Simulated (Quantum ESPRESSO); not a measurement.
Field gradients of Cs4SO from PBE PAW (JTH datasets; density from pw.x of a modified build of Quantum ESPRESSO, gradients reconstructed from it by a script). The input of pw.x:

```
&CONTROL
  calculation = 'scf'
  prefix = 'x'
  pseudo_dir = './pseudo'
  outdir = './out'
  tprnfor = .true.
/
&SYSTEM
  ibrav = 0
  nat = 6
  ntyp = 3
  ecutwfc = 45
  ecutrho = 180
  occupations = 'fixed'
  nbnd = 28
/
&ELECTRONS
  conv_thr = 1e-11
/
ATOMIC_SPECIES
Cs 132.905 Cs.GGA_PBE-JTH.UPF
O 15.999 O.GGA_PBE-JTH.UPF
S 32.060 S.GGA_PBE-JTH.UPF
CELL_PARAMETERS angstrom
    5.547988323791     0.000000000000     0.000000000000
   -2.773994161895     4.804698828302     0.000000000000
    0.000000000000     0.000000000000     8.311860115000
ATOMIC_POSITIONS crystal
Cs     0.000000000000     0.000000000000     0.492458127800
Cs     0.000000000000     0.000000000000     0.007541872200
Cs     0.666666666667     0.333333333333     0.250000000000
Cs     0.333333333333     0.666666666667     0.750000000000
O      0.333333333333     0.666666666667     0.250000000000
S      0.666666666667     0.333333333333     0.750000000000
K_POINTS automatic
5 5 3 0 0 0
```
The cell was made here from a computed Materials Project entry: one of 2 S replaced by O, cell and atoms relaxed (PBE without dispersion, pw.x of Quantum ESPRESSO, symmetry kept). The parent is Cs2S in P6₃/mmc; whether this form has been observed was not checked. The swapped cell is a model, not a known phase. Stability against distortions was not tested.

Vzz is the sum of three terms, each taken along its main axis: the smooth valence density, the ions (nucleus and frozen core) with the augmentation charges of all other spheres, and the all-electron minus smooth density in the atom's own sphere. The split hangs on the datasets.  Cores are frozen. Against all-electron runs on small test molecules, this scheme's |Vzz| missed by −2 to +6 % on O, −3 % on S. Cs had no test against all-electron runs. Spin–orbit coupling is left out, a limit on Cs.

| site | smooth valence density | ions and other spheres | own sphere | Vzz (a.u.) |
|---|---|---|---|---|
| Cs1 (atoms 1, 2) | -0.015 | 0.018 | ___ | ___ |
| Cs2 (atom 3) | 0.041 | -0.039 | ___ | ___ |
| Cs3 (atom 4) | 0.058 | -0.056 | ___ | ___ |
| O (atom 5) | 0.117 | -0.071 | ___ | ___ |
| S (atom 6) | 0.095 | -0.068 | ___ | ___ |

Task: What belongs in the gaps?

Result: 
- Cs1 (atoms 1, 2), own sphere: 0.501
- Cs1 (atoms 1, 2), Vzz (a.u.): 0.504
- Cs2 (atom 3), own sphere: 0.753
- Cs2 (atom 3), Vzz (a.u.): 0.755
- Cs3 (atom 4), own sphere: 1.276
- Cs3 (atom 4), Vzz (a.u.): 1.278
- O (atom 5), own sphere: 0.142
- O (atom 5), Vzz (a.u.): 0.189
- S (atom 6), own sphere: 0.300
- S (atom 6), Vzz (a.u.): 0.327
